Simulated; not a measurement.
ScSi2 and its competing phases

All numbers below come from DFT PBE, scalar-relativistic, plane waves, PAW. Settings: cutoff 420 eV, Γ-centred meshes spaced at most about 0.3 Å⁻¹, and about 0.25 Å⁻¹ or finer for metals (2π included), Gaussian smearing. No spin polarisation.

The zero of energy is the elements' standard structures at the same level; no fitted shifts are applied.

Temperature and zero-point effects are left out.

The competitors are the elements and 3 reference phases of this chemical system (from databases or known types: Sc5Si3, ScSi, ScSi2), relaxed at the same level; other known phases may be missing.

The candidate was reached from: random cell.

Space group P4/mmm (No. 123). a = 3.647 Å, b = 3.647 Å, c = 4.196 Å, α = 90.00°, β = 90.00°, γ = 90.00°
| atom | site | symmetry | x | y | z |
| --- | --- | --- | --- | --- | --- |
| Sc | 1a | 4/mmm | 0.0000 | 0.0000 | 0.0000 |
| Si | 2e | mmm. | 0.5000 | 0.0000 | 0.5000 |

**Question.** Where does it stand against these competitors?

**Answer.** Not stable. Its formation energy is -0.377 eV/atom. The lowest competing mixture at this composition is this:

```json
{"phase": "Si", "space group": "-", "source": "element", "share of atoms": "0.3333", "ΔE_f (eV/atom)": "-0.0007"}
{"phase": "ScSi", "space group": "Cmcm (No. 63)", "source": "Materials Project", "share of atoms": "0.6667", "ΔE_f (eV/atom)": "-0.839"}
```

The lowest database cell of Si (-0.0007) lies slightly below the reference, hence the non-zero entry.

The mixture lies at -0.560 eV/atom, and the candidate lies 183 meV/atom above it. The candidate matches no cell in the subsets of the Crystallography Open Database and the Materials Project at hand. It is metastable at best. Whether it is a true minimum wasn't tested by phonons. The Crystallography Open Database lists this formula in another space group (No. 191).
